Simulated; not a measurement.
K2ZnI4:
Space group P2₁/m (No. 11); a = 7.8655 Å, b = 8.1692 Å, c = 9.6341 Å, α = γ = 90.00°, β = 108.07°

```
atom  site  symmetry       x       y       z
----  ----  --------  ------  ------  ------
K       2e         m  0.2197  0.2500  0.5536
K       2e         m  0.2566  0.2500  0.0657
Zn      2e         m  0.2223  0.7500  0.3012
I       2e         m  0.5943  0.2500  0.4218
I       4f         1  0.0028  0.0012  0.2422
I       2e         m  0.4164  0.7500  0.1245
```

Relaxed at zero pressure with the unnamed program at the r²SCAN level (PAW).

Q: The volume is raised by 9 % and shape and atoms relax at that volume. What pressure results, and how do the axes share the change?

A: -0.6 GPa; a 2.4 %, b 3.4 %, c 2.8 %; the energy rises by 8 meV/atom.

Q: The gap sampled on the k-mesh is 3.70 eV before. And after?

A: 3.72 eV.

Q: Give the new structure.

A: 
Space group P2₁/m (No. 11); a = 8.057 Å, b = 8.446 Å, c = 9.902 Å, α = γ = 90.00°, β = 107.84°

| atom | site | symmetry | x | y | z |
|---|---|---|---|---|---|
| K | 2e | m | 0.2149 | 0.2500 | 0.5515 |
| K | 2e | m | 0.2501 | 0.2500 | 0.0627 |
| Zn | 2e | m | 0.2304 | 0.7500 | 0.3036 |
| I | 2e | m | 0.5904 | 0.2500 | 0.4274 |
| I | 4f | 1 | 0.0155 | 0.5050 | 0.2454 |
| I | 2e | m | 0.4235 | 0.7500 | 0.1328 |

The phase is kept; no other phase was compared at this pressure.

Space group P2_1/m. The workflow started from a Materials Project entry (that database holds measured and hypothetical structures alike); the Crystallography Open Database copy checked does not list it. Whether it is the stable phase at ambient conditions was not checked. Symmetry was held in the r²SCAN relaxation; its stability against distortions is not shown here. Spin–orbit coupling is left out wherever it is not named.

Potentials: the later of the program's two PAW sets.
